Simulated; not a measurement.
BaTiS3:
```cif
data_Ba6S18Ti6
_chemical_formula_sum 'Ba6 Ti6 S18'
_space_group_name_H-M_alt 'P63cm'
_space_group_IT_number 185
_space_group_name_Hall 'P 6c -2'
_cell_length_a 11.77820
_cell_length_b 11.77820
_cell_length_c 5.92916
_cell_angle_alpha 90.000
_cell_angle_beta 90.000
_cell_angle_gamma 120.000
loop_
_atom_site_label
_atom_site_type_symbol
_atom_site_symmetry_multiplicity
_atom_site_Wyckoff_symbol
_atom_site_fract_x
_atom_site_fract_y
_atom_site_fract_z
_atom_site_occupancy
Ba1 Ba 6 c 0.33532 0.33532 0.29071 1
Ti1 Ti 4 b 0.33333 0.66667 0.13477 1
Ti2 Ti 2 a 0.00000 0.00000 0.42223 1
S1 S 6 c 0.16499 0.16499 0.70518 1
S2 S 12 d 0.16998 0.49932 0.34977 1
```

Relaxed at zero pressure with PBE in a plane-wave PAW code.

Question: The volume is lowered by 3 % and shape and atoms relax at that volume. What pressure results, and how do the axes share the change?

Answer: 1.3 GPa; a -1.0 %, b -1.0 %, c -1.0 %; the energy rises by 3 meV/atom.

Question: The gap sampled on the k-mesh is 0.29 eV before. And after?

Answer: 0.18 eV.

Question: Give the new structure.

Answer: 
Space group P6₃cm (No. 185); a = b = 11.6561 Å, c = 5.8724 Å, α = β = 90.00°, γ = 120.00°

```tsv
atom	site	symmetry	x	y	z
Ba	6c	..m	0.3354	0.3354	0.2931
Ti	4b	3..	0.3333	0.6667	0.1268
Ti	2a	3.m	0.0000	0.0000	0.4339
S	6c	..m	0.1666	0.1666	0.7149
S	12d	1	0.1682	0.4980	0.3444
```

The phase is kept; no other phase was compared at this pressure.

Space group P6_3cm. The start of the workflow was typed in or built on a structure type; neither database checked (COD, Materials Project) lists it. COD files the formula under space group No. 194, so this cell is another polymorph or a model. Whether it is the stable phase at ambient conditions was not checked. Symmetry was held in the PBE relaxation; its stability against distortions is not shown here. The workflow began spin-polarised and lost its moments. Scalar-relativistic: spin–orbit coupling is off unless named, which matters more the heavier the elements.

Potentials: the later of the program's two PAW sets.
